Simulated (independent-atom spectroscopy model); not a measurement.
Simulated ion backscattering from a thin film (Rutherford cross sections with L'Ecuyer screening, mean atomic weights, no energy loss or resonances); ideal resolution, and atoms about as light as the ion give no peak. Conditions: 2 MeV ⁴He ions, scattering angle 160°.

Problem. Which composition gives this spectrum?

| energy (keV) | relative intensity |
| --- | --- |
| 1049 | 100.0 |
| 1120 | 88.9 |
| 1600 | 43.5 |

In this model the signal per atom, relative to the largest, is 0.144 for the peak at 1049, 0.170 for the peak at 1120, 1.00 for the peak at 1600.

A. Mg₁₄AlGa
B. Mg₁₆Al₁₂Ga
C. Mg₁₄Al₁₁Ga₃
D. Mg₆AlGa

Solution. B. Assignments: 1049 Mg, 1120 Al, 1600 Ga. Intensity over signal per atom gives Mg 100.0/0.144 ≈ 700, Al 88.9/0.170 ≈ 520, Ga 43.5/1.00 ≈ 44, in the ratio 16 : 12 : 1.
